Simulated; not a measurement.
CmBi, relaxed from a CuPt-type start to space group Fm-3m (read at 0.02 Å)

The computed numbers are results of PBE, scalar-relativistic (collinear spin) in a plane-wave PAW code at 420 eV, Γ-centred 10×10×10 mesh, 0.05 eV Gaussian smearing; PAW files: the program's generated set soft_2.

```xyz
2
Lattice="2.2824 1.3178 3.7325 -2.2824 1.3178 3.7325 0.0000 -2.6355 3.7325" Properties=species:S:1:pos:R:3 pbc="T T T"
Cm    0.0000    0.0000    5.5987
Bi    0.0000    0.0000    0.0000
```

This is a trial structure: such lanthanide and actinide compounds mostly take the rock-salt structure.

The geometry is fixed. Moments are started on Cm in several ways. q is the propagation vector of an order in a doubled cell, in units of this cell's reciprocal vectors; doubled cells take an equivalent mesh or are counted from a ferromagnetic run in the same cell, unless said otherwise. Energies count from the first row, the state in which the cell was relaxed.

The starts:
- ferromagnetic
- no spin polarisation
- antiparallel, q = (0, 0, 1/2)
- antiparallel, q = (0, 1/2, 1/2)
- antiparallel, q = (1/2, 1/2, 1/2)

Task: Which start ends lowest?

Result: Lowest, alike within 0.5 meV/atom: ferromagnetic; antiparallel, q = (0, 0, 1/2); antiparallel, q = (1/2, 1/2, 1/2), though «antiparallel, q = (0, 1/2, 1/2)» lies within 1.1 meV/atom, too near to part.

```csv
start,largest typed moment (μB),ΔE (meV/atom),gap on the mesh (eV),P (GPa),final spin moments (μB)
ferromagnetic,7.49,0.0,metal,0.0,Cm 6.81; Bi -0.06
no spin polarisation,0.00,2672.4,metal,-3.4,none
"antiparallel, q = (0, 0, 1/2)",7.00,0.3,metal,0.1,"Cm 6.79, -6.79"
"antiparallel, q = (0, 1/2, 1/2)",7.00,1.1,metal,0.0,"Cm 6.77, -6.77"
"antiparallel, q = (1/2, 1/2, 1/2)",7.00,0.3,metal,0.1,"Cm 6.79, -6.79"
```

The row without spin polarisation prices the pairing of the open shell's electrons, not a magnetic ordering energy.

Only orders that fit these small cells were tried, so the real crystal's order may be another.

Hund's first rule gives Cm³⁺ with 7 f electrons 7 unpaired spins, a spin moment of 7 μB; the run has 6.81 μB on Cm (atomic spheres) and 7.20 f electrons on orthogonalised orbitals. The moment is close to the ion's, so in this run the shell is localised and nearly fully polarised.

Without a U the 5f levels of Cm lie too near the Fermi level, so their share of the states there, and what hangs on it, is overstated. Spin–orbit coupling is left out. Site moments are of spin, integrated over atomic spheres.

The open shells may stand above their lowest state.

Cost: 7 of the runs behind this (inputs of 2 to 4 atoms) needed 8.1 to 57 s of wall time each (median 37 s), on 2 threads (processor not recorded). For example: PBE single point (5 runs, 2 to 4 atoms), 8.1 to 57 s each; PBE fixed-volume relaxation (2 atoms), 37 s. This isn't a like-for-like benchmark. The program was a development build.
